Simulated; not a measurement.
One crystal and one scan (frozen-phonon scan) at two levels, PBE (plane waves to 420 eV, PAW, scalar-relativistic) and LDA (plane waves to 420 eV, PAW, scalar-relativistic), each from its own relaxed cell and on its own mesh. The cell shown is that of PBE.

Starting cell, PbS (rock salt):

```xyz
4
Lattice="0.0000 6.0091 6.0091 3.0045 0.0000 3.0045 3.0045 3.0045 0.0000" Properties=species:S:1:pos:R:3 pbc="T T T"
Pb     0.0000     0.0000     0.0000
Pb     3.0045     3.0045     6.0091
S      3.0045     3.0045     3.0045
S      3.0045     6.0091     6.0091
```

The atoms are displaced by Q × the pattern below (from a DFPT mode at L = (0.5, 0.0, 0.0), largest move 1; Q in Å), at fixed cell. (q is in reciprocal vectors of the primitive cell; the cell shown is doubled to hold the pattern.)

```
atom       x       y       z
----  ------  ------  ------
S3     0.577  -0.577  -0.577
S4    -0.577   0.577   0.577
```

Atoms not listed stay in place.

PbS was relaxed with its symmetry unable to fall. Spin-orbit coupling is left out, though Pb is heavy. The relaxation of PbS began in Pnma and ended in this group. Percentages come from the unrounded values.

Results of PBE:

- Lattice constant a (Å) = 6.009
- Harmonic wavenumber from the curvature (finite differences) (cm⁻¹ (negative: imaginary)) = 226
- Shape of the curve = a single well with its minimum at or next to zero displacement

Problem. Estimate the LDA values.

Solution. 
```csv
quantity,LDA,PBE − LDA
Lattice constant a (Å),5.846,+0.163 (+2.8 %)
Harmonic wavenumber from the curvature (finite differences) (cm⁻¹ (negative: imaginary)),238,-12 (-5 %)
```

PBE gives the higher value for: lattice constant a. PBE gives the lower value for: harmonic wavenumber from the curvature. Both give the same shape of the curve: a single well with its minimum at or next to zero displacement. Neither level is exact: the differences show how much the result hangs on the functional.

(For displaced atoms, the force is minus the slope of the energy, and its curvature is a force constant, which sets phonon frequencies.)
